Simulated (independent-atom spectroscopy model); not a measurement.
# X-ray reflectivity of Ta / SiC

Simulated: specular X-ray reflectivity by Parratt recursion with Névot-Croce roughness and Henke factors; no beam divergence or background; θ is the grazing angle of incidence, not 2θ. Photon energy 8047.8 eV; layers from the top.

```
layer  density (g/cm³)  thickness (nm)  roughness of its top (nm)
   Ta            14.81            47.9                       0.31
  SiC             3.21       substrate                       0.25
```

(θ (°), log₁₀ R): (0.070, -0.01), (0.090, -0.01), (0.110, -0.02), (0.130, -0.02), (0.150, -0.02), (0.170, -0.03), (0.190, -0.03), (0.210, -0.03), (0.230, -0.04), (0.250, -0.04), (0.270, -0.05), (0.290, -0.05), (0.310, -0.06), (0.330, -0.07), (0.350, -0.07), (0.370, -0.08), (0.390, -0.10), (0.410, -0.11), (0.430, -0.14), (0.450, -0.18), (0.470, -0.25), (0.490, -0.42), (0.510, -0.63), (0.530, -0.75), (0.550, -0.97), (0.570, -1.01), (0.590, -1.12), (0.610, -1.37), (0.630, -1.24), (0.650, -1.40), (0.670, -1.69), (0.690, -1.47), (0.710, -1.54), (0.730, -1.94), (0.750, -1.79), (0.770, -1.65), (0.790, -1.93), (0.810, -2.22), (0.830, -1.89), (0.850, -1.87)

The reflectivity stays below one half from 0.49° on. Away from its ends the grid shows 4 minima deeper than 0.02 in log₁₀ R, and log₁₀ R is -1.9 at 0.85°.
